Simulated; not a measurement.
Input file for the program:

Input:
```yaml
crystal:
  lattice:
    - [4.1380790976, 0.0, 0.0]
    - [0.0, 4.1380790976, 0.0]
    - [0.0, 0.0, 3.959297939]
  atoms:
    - { symbol: Ba, position: [0.5, 0.5, 0.5] }
    - { symbol: Nb, position: [0.0, 0.0, 0.0] }
    - { symbol: O, position: [0.5, 0.0, 0.0] }
    - { symbol: O, position: [0.0, 0.5, 0.0] }
    - { symbol: H, position: [0.0, 0.0, 0.5] }
kpoints:
  mp_grid: { grid: [7, 7, 8] }
  band_path:
    path:
      - [[0.0, 0.0, 0.0], [0.0, 0.5, 0.0], [0.5, 0.5, 0.0], [0.0, 0.0, 0.0], [0.0, 0.0, 0.5], [0.0, 0.5, 0.5], [0.5, 0.5, 0.5], [0.0, 0.0, 0.5]]  # Γ-X-M-Γ-Z-R-A-Z
      - [[0.0, 0.5, 0.0], [0.0, 0.5, 0.5]]  # X-R
      - [[0.5, 0.5, 0.0], [0.5, 0.5, 0.5]]  # M-A
    npoints: 8
hamiltonian:
  xc: r2scan
  pseudopotentials: { paw: { folder: ./paw }, kind: paw_fr }
magnetization: { noncollinear: true, spin_orbit: true }
scf:
  n_extra_bands: 12
  convergence: { dr2_threshold: 0.0000000001 }
  occupations: { method: gaussian, width: 0.05 }
output: { eigenvalues: true }
```

Output (shortened):

```
Pseudopotentials: kind: paw_fr
Pseudopotential: Ba, paw, valence charge 10
Pseudopotential: Nb, paw, valence charge 13
Pseudopotential: O, paw, valence charge 6
Pseudopotential: H, paw, valence charge 1
Functional definition: r2SCAN
non-collinear run that drives no moment, with spin-orbit …
Crystal: 5 atoms, lattice volume = 67.798 Å³
Basis set: ecut = 500 eV, 1727 PW (Γ), exchange–correlation on 128×128×120 points (64 copies of the dense FFT grid, shifted against one another)
Bands: 48, of which v1, the nominal top of the filled ones, is band 36 counted from 1 (35 counted from 0)
Symmetry: 16 space group operations + 16 with time reversal
k-points: 50 of 392
Projection manifold: j_resolved (fully-relativistic pseudo-atomic orbitals)
PAW frozen core: Ba, regenerated for the run's functional
PAW frozen core: Nb, regenerated for the run's functional
PAW frozen core: O, regenerated for the run's functional
Initial density: superposition of atomic densities (chi_scale 0.1, normalization cell, long waves kept (reshape's long-wave potential 0.00 eV rms))
Initial wavefunctions: pseudopotential atomic-orbital guess
Eigensolver: davidson
Functional: x = r2scan, c = r2scan; τ floored in thin density (d = 2e-4 eV/Å³)
SCF iter   1: F=—  HF=-11668.937958 eV  |F-HF|=—  |Δ(HF+E_count)|=         —  Δρ=8.26e-2  dr2=6.29e0  dr2_τ=2.35e-2  dr2_m=0.00e0 (ungated)  ethr=3.10e-3  |M|=0.00e0 ∫|m|=0.00e0 μB  |m|>n=0.0e0 m-floor=0.0e0 τ_xc=0.0e0  β_m=0.30  ⟨swp⟩=10.1  Hψ=6660  notcnv=0  defer=20
all-band conjugate gradients solve this SCF's bands
preconditioner: auto → Kerker (q_TF=auto, 2.455 Å⁻¹)
spin=Noncollinear: Kerker preconditioning applied to the charge; magnetization (m_x, m_y, m_z) channels mix plain (no charge-response kernel on spin).
SCF iter   2: F=—  HF=-11668.279290 eV  |F-HF|=—  |Δ(HF+E_count)|=   6.59e-1  Δρ=5.15e-2  dr2=2.62e0  dr2_τ=1.44e-2  dr2_m=0.00e0 (ungated)  ethr=3.10e-3  |M|=0.00e0 ∫|m|=0.00e0 μB  |m|>n=0.0e0 m-floor=0.0e0 τ_xc=0.0e0  β_m=0.54  ⟨swp⟩=2.8  Hψ=1986  notcnv=0  defer=252
SCF iter   3: F=—  HF=-11667.785237 eV  |F-HF|=—  |Δ(HF+E_count)|=   4.94e-1  Δρ=1.53e-2  dr2=2.55e-1  dr2_τ=5.10e-3  dr2_m=0.00e0 (ungated)  ethr=3.10e-3  |M|=0.00e0 ∫|m|=0.00e0 μB  |m|>n=0.0e0 m-floor=0.0e0 τ_xc=0.0e0  β_m=0.59  ⟨swp⟩=3.1  Hψ=2205  notcnv=0  defer=258
SCF iter   4: F=—  HF=-11667.749326 eV  |F-HF|=—  |Δ(HF+E_count)|=   3.59e-2  Δρ=6.19e-3  dr2=3.09e-2  dr2_τ=5.93e-4  dr2_m=0.00e0 (ungated)  ethr=7.08e-4  |M|=0.00e0 ∫|m|=0.00e0 μB  |m|>n=0.0e0 m-floor=0.0e0 τ_xc=0.0e0  β_m=0.79  ⟨swp⟩=2.3  Hψ=1844  notcnv=0  defer=282
SCF iter   5: F=—  HF=-11667.746156 eV  |F-HF|=—  |Δ(HF+E_count)|=   3.17e-3  Δρ=1.85e-3  dr2=3.02e-3  dr2_τ=5.75e-5  dr2_m=0.00e0 (ungated)  ethr=8.58e-5  |M|=0.00e0 ∫|m|=0.00e0 μB  |m|>n=0.0e0 m-floor=0.0e0 τ_xc=0.0e0  β_m=0.90  ⟨swp⟩=2.1  Hψ=1849  notcnv=0  defer=282
SCF iter   6: F=—  HF=-11667.746619 eV  |F-HF|=—  |Δ(HF+E_count)|=   4.63e-4  Δρ=4.94e-4  dr2=3.07e-4  dr2_τ=2.78e-6  dr2_m=0.00e0 (ungated)  ethr=8.38e-6  |M|=0.00e0 ∫|m|=0.00e0 μB  |m|>n=0.0e0 m-floor=0.0e0 τ_xc=0.0e0  β_m=0.95  ⟨swp⟩=2.1  Hψ=1754  notcnv=0  defer=282
SCF iter   7: F=—  HF=-11667.746628 eV  |F-HF|=—  |Δ(HF+E_count)|=   8.75e-6  Δρ=1.81e-4  dr2=3.75e-5  dr2_τ=3.60e-7  dr2_m=0.00e0 (ungated)  ethr=8.53e-7  |M|=0.00e0 ∫|m|=0.00e0 μB  |m|>n=0.0e0 m-floor=0.0e0 τ_xc=0.0e0  β_m=0.97  ⟨swp⟩=2.0  Hψ=1594  notcnv=0  defer=282
SCF iter   8: F=—  HF=-11667.746625 eV  |F-HF|=—  |Δ(HF+E_count)|=   3.00e-6  Δρ=5.03e-5  dr2=3.12e-6  dr2_τ=4.22e-8  dr2_m=0.00e0 (ungated)  ethr=1.04e-7  |M|=0.00e0 ∫|m|=0.00e0 μB  |m|>n=0.0e0 m-floor=0.0e0 τ_xc=0.0e0  β_m=0.99  ⟨swp⟩=2.2  Hψ=1721  notcnv=0  defer=282
SCF iter  12: F=-11667.746623 eV  HF=-11667.746623 eV  |F-HF|=3.64e-12  |Δ(HF+E_count)|=  4.55e-11  Δρ=1.11e-7  dr2=9.73e-12  dr2_τ=1.26e-13  dr2_m=0.00e0 (ungated)  ethr=1.00e-12  |M|=0.00e0 ∫|m|=0.00e0 μB  |m|>n=0.0e0 m-floor=0.0e0 τ_xc=0.0e0  ⟨swp⟩=11.7  Hψ=4533  notcnv=0
SCF 1 converged in 12 iterations: F = -11667.746623 eV  dr2 = 9.73e-12
NSCF: frozen V_eff on 75 k-points
SCF converged after 12 iterations
Magnetization: |M| = 0.0000 μB,  M = (+0.0000, +0.0000, +0.0000) μB
Absolute magnetization: 0.0000 μB (∫|m|)
  site 0: m = (+0.0000, +0.0000, +0.0000) μB, |m| = 0.0000 μB  (R = 1.18 Å)
  site 1: m = (+0.0000, +0.0000, +0.0000) μB, |m| = 0.0000 μB  (R = 0.82 Å)
  site 2: m = (+0.0000, +0.0000, +0.0000) μB, |m| = 0.0000 μB  (R = 0.85 Å)
  site 3: m = (+0.0000, +0.0000, +0.0000) μB, |m| = 0.0000 μB  (R = 0.85 Å)
  site 4: m = (+0.0000, +0.0000, +0.0000) μB, |m| = 0.0000 μB  (R = 0.82 Å)
Free energy (F): -11667.746623 eV
Harris-Foulkes:  -11667.746623 eV  (|F-HF|=3.64e-12)
Internal energy: -11667.743848 eV  (E = F + TS)
E sigma→0 (E₀):  -11667.745235 eV
Entropy (-TS):   -0.002775 eV (-0.555 meV/atom)
Fermi energy:    13.485715 eV
--- Per-component energies (eV) ---
  E_band       = -142.716777
  E_kinetic    = 887.903959
  E_local      = -1862.283476  (includes V_loc(G=0)·N_el)
  E_nonlocal   = 289.359750
  E_hartree    = 669.895744
  E_xc         = -496.574279
  E_vxc        = -580.637974  (∫ρ·V_xc dr)
  E_paw        = -8633.971781  (= ΣΔE_a)
  E_vpaw       = -251.066423  (= ΣTr[D̂ρ^β])
  E_aug_tail   = 0.000506  (compensation charges beyond the density's cutoff)
  E_vtau       = 34.215436  (kinetic-family band-sum trace: ∫τ·v_τ [+ j·A + Jᵃ·Aᵃ] dr)
  E_ewald      = -2521.887934
  E_core_change = -0.186335  (= ΣΔE_core)
  E_smearing   = -0.002775  (= −TS)
  E_closure    =  0.000000  (closes the sum)
  Σ components = -11667.746623   (vs F -11667.746623, Δ=0.00e0)
  [band-id]    e_kinetic+e_local+e_nonlocal+2·e_hartree+e_vxc+e_vpaw+e_augmentation_tail+e_vtau = -142.716736   (vs E_band -142.716777, Δ=4.10e-5)
--- Band table (eV; the first three rows and the last of 50) ---
  k-point 0: bands = ["-44.4175", "-44.4175", "-21.2730", "-21.2730", "-19.2819", "-19.2819", "-19.1234", "-19.1234", "-15.7741", "-15.7741", "-7.8229", "-7.8229", "-7.6530", "-7.6530", "-1.8975", "-1.8975", "0.0210", "0.0210", "0.0862", "0.0862", "5.9199", "5.9199", "7.9683", "7.9683", "8.1541", "8.1541", "8.4661", "8.4661", "8.6044", "8.6044", "8.9877", "8.9877", "9.0592", "9.0592", "12.6965", "12.6965", "12.8646", "12.8646", "12.9444", "12.9444", "15.3211", "15.3211", "15.4292", "15.4292", "16.6469", "16.6469", "17.2279", "17.2279"]
  k-point 1: bands = ["-44.4171", "-44.4171", "-21.2752", "-21.2752", "-19.2813", "-19.2813", "-19.1319", "-19.1319", "-15.7559", "-15.7559", "-7.8764", "-7.8764", "-7.6482", "-7.6482", "-1.8764", "-1.8764", "0.0475", "0.0475", "0.1082", "0.1082", "6.0710", "6.0710", "7.8812", "7.8812", "8.0441", "8.0441", "8.3388", "8.3388", "8.5729", "8.5729", "8.9554", "8.9554", "9.0287", "9.0287", "12.7356", "12.7356", "12.8204", "12.8204", "12.9156", "12.9156", "15.6886", "15.6886", "15.7112", "15.7112", "16.6523", "16.6523", "17.2114", "17.2114"]
  k-point 2: bands = ["-44.4163", "-44.4163", "-21.2805", "-21.2805", "-19.2798", "-19.2798", "-19.1521", "-19.1521", "-15.7116", "-15.7116", "-8.0050", "-8.0050", "-7.6365", "-7.6365", "-1.8252", "-1.8252", "0.1130", "0.1130", "0.1636", "0.1636", "6.3633", "6.3633", "7.6545", "7.6545", "7.7667", "7.7667", "8.0576", "8.0576", "8.7012", "8.7012", "8.9132", "8.9132", "8.9915", "8.9915", "12.6866", "12.6866", "12.7647", "12.7647", "12.8825", "12.8825", "16.2287", "16.2287", "16.3775", "16.3775", "16.6928", "16.6928", "17.0048", "17.0048"]
  k-point 49: bands = ["-44.4120", "-44.4120", "-21.3562", "-21.3562", "-19.4288", "-19.4288", "-19.2129", "-19.2129", "-15.5756", "-15.5756", "-7.0320", "-7.0320", "-6.9325", "-6.9325", "-2.3460", "-2.3460", "-0.6645", "-0.6645", "-0.4946", "-0.4946", "5.6598", "5.6598", "5.7862", "5.7862", "7.2456", "7.2456", "7.8410", "7.8410", "7.9970", "7.9970", "8.0399", "8.0399", "9.3396", "9.3396", "14.1445", "14.1445", "14.4937", "14.4937", "14.6032", "14.6032", "16.0804", "16.0804", "17.0480", "17.0480", "17.2218", "17.2218", "18.9681", "18.9681"]
  band table: 48 of 48 bands, residual norms ≤ 1.0e-3 eV
```

Cost: about 4 core-minutes (a rough figure) on shared cores.

Space group P4/mmm. The start of the workflow was typed in or built on a structure type; neither database checked (COD, Materials Project) lists it. Whether it is the stable phase at ambient conditions was not checked. The r²SCAN relaxation kept the symmetry of its start; whether a distortion lowers the energy is not shown. No spin polarisation was allowed.

Potentials: the earlier of the program's two PAW sets. The files were generated under PBE; for other functionals the program regenerates the frozen cores, and for LDA and PBEsol the local potential too.

The program is a plane-wave DFT code.
